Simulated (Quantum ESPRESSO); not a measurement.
Field gradients of KBr from the PAW reconstruction of the field gradient on a scalar-relativistic PBE ground state (a modified build of Quantum ESPRESSO, JTH datasets), 20 Ha, k-mesh 6×6×6 through Γ:

```
KBr
1.0
    0.00000     3.26159     3.36043
    3.26159     0.00000     3.36043
    3.26159     3.26159     0.00000
K Br
1 1
Direct
  0.00000   0.00000   0.00000
  0.50000   0.50000   0.50000
```
The cell was made here from a computed Materials Project entry: strained by +2 % along the cube axis and by -1 % across it, atoms relaxed (PBE without dispersion, pw.x of Quantum ESPRESSO, symmetry kept). The parent is KBr in Fm-3m. Stability against distortions was not tested.

Vzz is the sum of three terms, each taken along its main axis: the smooth valence density, the ions (nucleus and frozen core) with the augmentation charges of all other spheres, and the all-electron minus smooth density in the atom's own sphere. The split hangs on the datasets.  Cores are frozen. Against all-electron runs on small test molecules, this scheme's |Vzz| missed by +10 % on K, −5 % on Br.

| site | smooth valence density | ions and other spheres | own sphere | Vzz (a.u.) |
|---|---|---|---|---|
| K (atom 1) | 0.015 | -0.012 | ___ | ___ |
| Br (atom 2) | 0.015 | -0.013 | ___ | ___ |

Task: What belongs in the gaps?

Result: 
- K (atom 1), own sphere: 0.048
- K (atom 1), Vzz (a.u.): 0.051
- Br (atom 2), own sphere: 0.054
- Br (atom 2), Vzz (a.u.): 0.055
